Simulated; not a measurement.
## Data sheet: AlCr$_{2}$C (DFT)

AlCr2C:
```
AlCr2C
1.0
    2.81250     0.00000     0.00000
   -1.40625     2.43570     0.00000
    0.00000     0.00000    12.59488
Al Cr C
2 4 2
Direct
  0.66667   0.33333   0.25000
  0.33333   0.66667   0.75000
  0.33333   0.66667   0.41567
  0.66667   0.33333   0.58433
  0.66667   0.33333   0.91567
  0.33333   0.66667   0.08433
  0.00000   0.00000   0.50000
  0.00000   0.00000   0.00000
```

Space group P6_3/mmc (No. 194); conventional cell a = b = 2.8125 Å, c = 12.5949 Å, α = β = 90.00°, γ = 120.00°.

Method: DFT-PBEsol with PAW potentials. The cell and atoms are relaxed at this level. Other levels are named where they apply.

Cell and energy:

* **Volume per atom**: 10.79 Å³
* **Density**: 5.50 g/cm³
* **Formation energy from the elements (no fitted shifts)**: -0.23 eV/atom

Electronic structure:

- Electronic character = metallic (no gap)
- Density of states at the Fermi level = 0.72 states/eV per atom (mean over ±0.08 eV)

Mechanics:

- Bulk modulus (Birch–Murnaghan fit): 201 GPa
- Pressure derivative B′: 4.3
- Elastic constants (relaxed ions, GPa): C11 = 388, C12 = 88.0, C13 = 119, C33 = 385, C44 = 144
- Mechanical stability: stable (all eigenvalues of C positive)
- Hill bulk and shear moduli: 201 and 143 GPa
- Young's modulus: 347 GPa
- Poisson's ratio: 0.21
- Debye temperature from the elastic constants: 760 K

Phonons:

- Highest zone-centre frequency: 698 cm⁻¹
- Zone-centre stability: no imaginary mode at Γ

The PBEsol relaxation kept the symmetry of its start. The run is not spin-polarised. As this level gives no gap, shear constants depend on the k-mesh and smearing (Fermi–Dirac, 0.1 eV here). As this level gives no gap, phonon frequencies hold no LO–TO term and depend on the k-mesh and smearing (Fermi–Dirac, 0.1 eV here). On the denser mesh and wider smearing of the elastic run this cell carries a stress of 0.4 GPa. The references are the lowest solids computed at this level, not always the standard phases.

Potentials: the earlier of the program's two PAW sets. The files were generated under PBE; for other functionals the program regenerates the frozen cores, and for LDA and PBEsol the local potential too.
